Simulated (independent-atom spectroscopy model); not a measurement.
Model calculation of the angle-resolved photoelectron peak ratio of a uniform film on a substrate, with effective attenuation lengths from TPP-2M inelastic mean free paths (nominal band gaps) corrected for elastic scattering by the single-scattering albedo, Dirac-Hartree-Slater cross sections, magic-angle geometry in the dipole approximation. Angles are from the surface normal. Film Si₃N₄ (3.14 g/cm³) on SiC (3.21 g/cm³), photon energy 1486.7 eV, peaks N 1s (film) and C 1s (substrate).

Attenuation lengths: 2.27 nm for the film peak in the film, 2.48 nm for the substrate peak in the film and 2.32 nm in the substrate.

Question: The model is R = R∞·[1 − exp(−d/(L_f cos θ))]/exp(−d/(L_s cos θ)), with L_f and L_s the lengths of the film and substrate peaks in the film, and R∞ = 1.985 the ratio of the two bulk signals. How thick is the film?

```
emission angle (°)  film/substrate ratio
                 0                 0.565
                10                 0.575
                20                 0.606
                30                 0.664
                40                 0.764
                45                 0.838
                50                 0.936
                55                  1.07
```

Answer: d = 0.58 nm. At normal emission 1 − exp(−d/L_f) = 0.225 and exp(−d/L_s) = 0.791, which gives R ≈ 0.565.
